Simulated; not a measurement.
Input:

Input:
```yaml
crystal:
  lattice:
    - [7.0042477968, 0.0, 0.0]
    - [-3.5021238984, 6.0658565265, 0.0]
    - [0.0, 0.0, 34.0]
  periodic: [true, true, false]
  atoms:
    - { symbol: P, position: [0.0, 0.0, 0.5312952331] }
    - { symbol: Te, position: [0.9682106391, 0.3205387327, 0.5549064841] }
    - { symbol: Te, position: [0.3523280936, 0.0317893609, 0.5549064841] }
    - { symbol: Te, position: [0.6794612673, 0.6476719064, 0.5549064841] }
    - { symbol: Cu, position: [0.3333333333, 0.6666666667, 0.5425311142] }
    - { symbol: In, position: [0.6666666667, 0.3333333333, 0.4899547493] }
    - { symbol: P, position: [0.0, 0.0, 0.4637818481] }
    - { symbol: Te, position: [0.0432293886, 0.6838408335, 0.4450935159] }
    - { symbol: Te, position: [0.640611445, 0.9567706114, 0.4450935159] }
    - { symbol: Te, position: [0.3161591665, 0.359388555, 0.4450935159] }
kpoints:
  mp_grid: { grid: [6, 6, 1] }
basis: { xc_grid: 2 }
hamiltonian:
  xc: pbe
  pseudopotentials: { kind: paw }
scf:
  occupations: { method: gaussian, width: 0.01 }
relax:
  f_tol: 0.002
  max_steps: 80
  cell: { stress_2d_tol: 0.01 }
output:
  eigenvalues: true
```

Output (shortened):

```
Pseudopotential: P, paw, valence charge 5
Pseudopotential: Te, paw, valence charge 16
Pseudopotential: Cu, paw, valence charge 19
Pseudopotential: In, paw, valence charge 13
Functional definition: PBE
Crystal: 10 atoms, lattice volume = 1444.550 Å³
Basis set: ecut = 420 eV, 28235 PW (Γ), exchange–correlation on 96×96×480 points (8 copies of the dense FFT grid, shifted against one another)
Bands: 83, of which v1, the nominal top of the filled ones, is band 69 counted from 1 (68 counted from 0)
Symmetry: 3 space group operations
Space group: P3 (ITA 143), of the structure as read, at distance tolerance 1.1e-4 Å
k-points: 8 of 36 (time reversal used)
SCF 1 converged in 10 iterations: F = -55614.002526 eV  dr2 = 4.99e-9
relax step   1: F+E_penalty+E_count = -55614.00252580 eV  Δ(F+E_penalty+E_count) = +0.000e0 eV  max|allowed force component| = 1.956e-2 eV/Å  Δτ_max = 0.0000 Å  P = +0.007 N/m  Ω = 1444.550 Å³  fix = [c, alpha, beta]  reactions: c +0.000 N/m  (10 SCF iters, …
Crystal: 10 atoms, lattice volume = 1444.278 Å³
SCF 2 converged in 7 iterations: F = -55614.002670 eV  dr2 = 1.85e-8
relax step   2: F+E_penalty+E_count = -55614.00267008 eV  Δ(F+E_penalty+E_count) = -1.443e-4 eV  max|allowed force component| = 1.794e-2 eV/Å  Δτ_max = 0.0048 Å  P = -0.002 N/m  Ω = 1444.278 Å³  energy of the carried Pulay correction = +1.026e-5 eV  fix = [c, …
Crystal: 10 atoms, lattice volume = 1444.559 Å³
SCF 3 converged in 7 iterations: F = -55614.002701 eV  dr2 = 1.95e-9
relax step   3: F+E_penalty+E_count = -55614.00270148 eV  Δ(F+E_penalty+E_count) = -3.140e-5 eV  max|allowed force component| = 9.674e-3 eV/Å  Δτ_max = 0.0024 Å  P = +0.001 N/m  Ω = 1444.559 Å³  energy of the carried Pulay correction = -3.445e-7 eV  fix = [c, …
Crystal: 10 atoms, lattice volume = 1444.661 Å³
SCF 4 converged in 7 iterations: F = -55614.002717 eV  dr2 = 1.68e-9
relax step   4: F+E_penalty+E_count = -55614.00271671 eV  Δ(F+E_penalty+E_count) = -1.523e-5 eV  max|allowed force component| = 2.023e-3 eV/Å  Δτ_max = 0.0029 Å  P = -0.001 N/m  Ω = 1444.661 Å³  energy of the carried Pulay correction = -4.180e-6 eV  fix = [c, …
Crystal: 10 atoms, lattice volume = 1444.714 Å³
SCF 5 converged in 8 iterations: F = -55614.002719 eV  dr2 = 2.17e-10
relax step   5: F+E_penalty+E_count = -55614.00271916 eV  Δ(F+E_penalty+E_count) = -2.445e-6 eV  max|allowed force component| = 9.619e-4 eV/Å  Δτ_max = 0.0018 Å  P = -0.001 N/m  Ω = 1444.714 Å³  energy of the carried Pulay correction = -6.206e-6 eV  fix = [c, …
Crystal: 10 atoms, lattice volume = 1444.714 Å³
SCF 6 converged in 10 iterations: F = -55614.002727 eV  dr2 = 6.57e-13
relax step   6: F+E_penalty+E_count = -55614.00272672 eV  Δ(F+E_penalty+E_count) = -7.563e-6 eV  max|allowed force component| = 9.614e-4 eV/Å  Δτ_max = 0.0000 Å  P = -0.001 N/m  Ω = 1444.714 Å³  fix = [c, alpha, beta]  reactions: c  0.000 N/m  stress off …
SCF converged after 10 iterations
Free energy (F): -55614.002727 eV
Harris-Foulkes:  -55614.002727 eV  (|F-HF|=1.88e-8)
Internal energy: -55614.002727 eV  (E = F + TS)
E sigma→0 (E₀):  -55614.002727 eV
Fermi energy:    -4.853899 eV
--- Per-component energies (eV) ---
  E_band       = -3960.742740
  E_kinetic    = 1761.908437
  E_local      = -278896.382449  (includes V_loc(G=0)·N_el)
  E_nonlocal   = -1029.746498
  E_hartree    = 139110.610137
  E_xc         = -1167.905290
  E_vxc        = -953.405065  (∫ρ·V_xc dr)
  E_paw        = -34938.305921  (= ΣΔE_a)
  E_vpaw       = -3064.336832  (= ΣTr[D̂ρ^β])
  E_aug_tail   = -0.000803  (compensation charges beyond the density's cutoff)
  E_ewald      = 119545.819660
  E_smearing   =  0.000000  (= −TS)
  E_closure    = 0.000000  (closes the sum)
  Σ components = -55614.002727   (vs F -55614.002727, Δ=0.00e0)
--- Forces (eV/Å), atoms counted from 1 ---
  atom   1  P      0.00000000     0.00000000    -0.00047210
  atom   2  Te     0.00031240     0.00043195     0.00024868
  atom   3  Te     0.00021788    -0.00048652     0.00024868
  atom   4  Te    -0.00053028     0.00005457     0.00024868
  atom   5  Cu     0.00000000     0.00000000    -0.00008244
  atom   6  In     0.00000000     0.00000000    -0.00016363
  atom   7  P      0.00000000     0.00000000     0.00096145
  atom   8  Te    -0.00017977     0.00024337    -0.00032978
  atom   9  Te     0.00030065     0.00003400    -0.00032978
  atom  10  Te    -0.00012088    -0.00027737    -0.00032978
  max |Σ_I F_I| component: 1.82e-8 eV/Å
--- 2D stress c σ (N/m, compression-positive) ---
       -0.001239       0.000000       0.000000
        0.000000      -0.001239       0.000000
        0.000000       0.000000       0.000000
  P = ½ c Tr σ = -0.0012 N/m
--- Band table (eV; the first three rows and the last of 8) ---
  k-point 0: bands = ["-116.8355", "-74.3014", "-74.3014", "-74.0821", "-41.8700", "-41.8700", "-41.8697", "-41.8104", "-41.8096", "-41.8096", "-41.7703", "-41.7696", "-41.7696", "-41.6595", "-41.6595", "-41.6577", "-41.6174", "-41.6163", "-41.6163", …
  k-point 1: bands = ["-116.8355", "-74.3014", "-74.3014", "-74.0821", "-41.8710", "-41.8700", "-41.8687", "-41.8108", "-41.8096", "-41.8093", "-41.7703", "-41.7696", "-41.7696", "-41.6603", "-41.6595", "-41.6569", "-41.6178", "-41.6163", "-41.6160", …
  k-point 2: bands = ["-116.8355", "-74.3014", "-74.3014", "-74.0821", "-41.8718", "-41.8699", "-41.8679", "-41.8112", "-41.8096", "-41.8089", "-41.7702", "-41.7697", "-41.7695", "-41.6613", "-41.6595", "-41.6559", "-41.6182", "-41.6162", "-41.6156", …
  k-point 7: bands = ["-116.8355", "-74.3014", "-74.3014", "-74.0821", "-41.8722", "-41.8699", "-41.8675", "-41.8115", "-41.8096", "-41.8087", "-41.7701", "-41.7698", "-41.7695", "-41.6619", "-41.6594", "-41.6554", "-41.6185", "-41.6162", "-41.6154", …
  ° read free of the cell's end (the report's vacuum.weakly_bound_levels)
--- Relaxed structure (5 steps of the walk, 5 accepted, 1 SCFs on fresh bases) ---
  F+E_penalty+E_count = -55614.00272672 eV   max|allowed force component| = 9.614e-4 eV/Å   (the final SCF, on the basis selected at the relaxed cell)
  cell:  # Å, volume = 1444.7145 Å³
    - [7.004646689574407, 0.0, 3.16395230734341e-128]
    - [-3.5023233447872033, 6.066201977706007, 1.7429462580207216e-127]
    - [1.5358448411577062e-127, 1.0656185390005923e-126, 34.0]
  atoms:
    - { symbol: P, position: [3.4098723819825756e-17, -7.818088572794454e-17, 0.5314890050909351] }
    - { symbol: Te, position: [0.9674099430842706, 0.3204193078862139, 0.5548839628819778] }
    - { symbol: Te, position: [0.35300936480194317, 0.032590056915729165, 0.5548839628819778] }
    - { symbol: Te, position: [0.6795806921137859, 0.6469906351980566, 0.5548839628819778] }
    - { symbol: Cu, position: [0.33333333333333337, 0.6666666666666666, 0.542787822883774] }
    - { symbol: In, position: [0.6666666666666667, 0.3333333333333332, 0.4897334045398748] }
    - { symbol: P, position: [3.4098723819825756e-17, -7.818088572794454e-17, 0.46393241316375944] }
    - { symbol: Te, position: [0.04301597982976357, 0.6841889670363706, 0.4449894701252409] }
    - { symbol: Te, position: [0.6411729872066072, 0.9569840201702365, 0.4449894701252409] }
    - { symbol: Te, position: [0.31581103296362945, 0.35882701279339285, 0.4449894701252409] }
```

Cost: roughly 17 core-minutes on shared cores.

The layer was typed in or built on a layer type; whether it exists free-standing was not checked. The cell was relaxed with PBE under the symmetry of its start; its stability against distortions is not shown here. No spin polarisation was allowed. Scalar-relativistic: spin–orbit coupling is off unless named, which matters more the heavier the elements.

Potentials: the later of the program's two PAW sets.

The program is a plane-wave DFT code.
